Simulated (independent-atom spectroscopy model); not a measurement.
## TiCrB₂Ir₂: electron backscattering and penetration

Material: TiCrB₂Ir₂, density 12.364 g/cm³ (from a DFT-relaxed cell). Monte Carlo simulation with 6000 electron tracks, free-atom Dirac elastic cross sections and the Joy-Luo stopping power; no straggling, secondaries or channelling.

Beam tilt 0° from the normal.

```
beam (keV)  backscatter coefficient  mean exit energy / beam energy  depth holding 99 % of tracks (nm)  median deposition depth (nm)  radius holding 90 % of exits (nm)
        15                     0.41                            0.75                                510                           150                                260
        25                     0.44                            0.76                               1100                           330                                580
        50                     0.44                            0.75                               3400                          1000                               1900
```

Run: 2.0 s of CPU time on 1 thread of Intel(R) Xeon(R) Processor @ 2.60GHz (shared host), peak memory 0.87 GiB.
